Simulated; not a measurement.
# Ti₃SiPd₂ and its competing phases

Level of theory: DFT PBE, scalar-relativistic, plane waves, PAW. All cells share a 420 eV cutoff and Γ-centred k meshes spaced about 0.3 Å⁻¹ or finer (0.25 for metals, 2π included). No spin polarisation.

Energies over the elements count from the elements' standard structures at the same level, with no fitted energy shifts.

Temperature and zero-point effects are left out.

The competitors are the elements and 19 reference phases of this chemical system (from databases or known types, among them Ti2Pd, Ti2Pd3, Ti3Pd, Ti3Pd5, Ti3Si, Ti4Pd, Ti5Si, Ti5Si3), relaxed at the same level; some compounds that the part of the Crystallography Open Database at hand lists aren't among them, so the margin is a lower bound.

The candidate was reached from: Mg3HgAu2 type (P4/mmm).

```
Ti Si Pd
1.0
     2.82190    0.00000    0.00000
     0.00000    2.82190    0.00000
     0.00000    0.00000   11.44624
Ti Si Pd
3 1 2
Direct
  0.50000 0.50000 0.15719
  0.50000 0.50000 0.50000
  0.50000 0.50000 0.84281
  0.00000 0.00000 0.00000
  0.00000 0.00000 0.33284
  0.00000 0.00000 0.66716
```

The lowest competing mixture at this composition:

```
 phase         space group  source  share of atoms  ΔE_f (eV/atom)
Ti2Pd3       Cmcm (No. 63)     COD          0.5556          -0.601
Ti5Si3  P6_3/mcm (No. 193)     COD          0.4444          -0.775
```

Question: What are the hull's energy here, the candidate's formation energy and its margin?

Answer: The hull lies at -0.678 eV/atom, the weighted sum of the last column. The candidate has -0.556 eV/atom, which is at least 122 meV/atom above it. The candidate matches no cell in the subsets of the Crystallography Open Database and the Materials Project at hand. Phonons aren't part of this comparison.
